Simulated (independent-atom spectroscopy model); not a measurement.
Model calculation of the refractive index n = 1 − δ + i β from Henke atomic scattering factors, independent atoms; the tables cover 30 eV to 30 keV.

The intended calculation: ZrHg, density 11.734 g/cm³, photon energy 2984.3 eV.

Problem. The run returned δ = 1.857e-01 and β = 8.181e-02. What was wrong with the input?

Solution. The density was typed in kg/m³, 1000 times too large, and δ and β scale with it. The sound input gives δ = 1.857e-04 and β = 8.181e-05. The typed input was:

```yaml
formula: ZrHg
density: 11734   # g/cm3
photon_energy: 2984.3   # eV
```
